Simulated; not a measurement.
Zn4Te3S:
```yaml
crystal:
  lattice:
    - [4.17778, 0.00000, 0.00000]
    - [0.00000, 4.17778, 0.00000]
    - [0.00000, 0.00000, 11.70709]
  atoms:
    - { symbol: Zn, position: [0.50000, 0.00000, 0.89853] }
    - { symbol: S, position: [0.00000, 0.00000, 0.00000] }
    - { symbol: Zn, position: [0.00000, 0.50000, 0.10147] }
    - { symbol: Te, position: [0.50000, 0.50000, 0.23433] }
    - { symbol: Zn, position: [0.50000, 0.00000, 0.36681] }
    - { symbol: Te, position: [0.00000, 0.00000, 0.50000] }
    - { symbol: Zn, position: [0.00000, 0.50000, 0.63319] }
    - { symbol: Te, position: [0.50000, 0.50000, 0.76567] }
```

Tensor components refer to the Cartesian frame of this cell.

Q: Give the high-frequency dielectric tensor and the Born effective charge tensors of the independent atoms from DFPT, plane-wave PAW PBEsol.

A: 
ε∞:
```
8.54  0.00  0.00
0.00  8.54  0.00
0.00  0.00  8.47
```
Z* of atom 1 (Zn), rows: field, columns: displacement, in e:
```
2.17  0.00  0.00
0.00  2.11  0.00
0.00  0.00  2.09
```
Z* of atom 2 (S), rows: field, columns: displacement, in e:
```
-2.68   0.00   0.00
 0.00  -2.68   0.00
 0.00   0.00  -2.14
```
Z* of atom 4 (Te), rows: field, columns: displacement, in e:
```
-1.74   0.00   0.00
 0.00  -1.72   0.00
 0.00   0.00  -1.96
```
Z* of atom 5 (Zn), rows: field, columns: displacement, in e:
```
1.87  0.00  0.00
0.00  1.82  0.00
0.00  0.00  1.86
```
Z* of atom 6 (Te), rows: field, columns: displacement, in e:
```
-1.83   0.00   0.00
 0.00  -1.83   0.00
 0.00   0.00  -1.84
```

Space group P-4m2. The start of the workflow was typed in or built on a structure type; neither database checked (COD, Materials Project) lists it. Whether it is the stable phase at ambient conditions was not checked. The PBEsol relaxation kept the symmetry of its start; its stability against distortions is not shown here. Scalar-relativistic: spin–orbit coupling is off unless named, which matters more the heavier the elements.

Potentials: the earlier of the program's two PAW sets. The files were generated under PBE; for other functionals the program regenerates the frozen cores, and for LDA and PBEsol the local potential too.
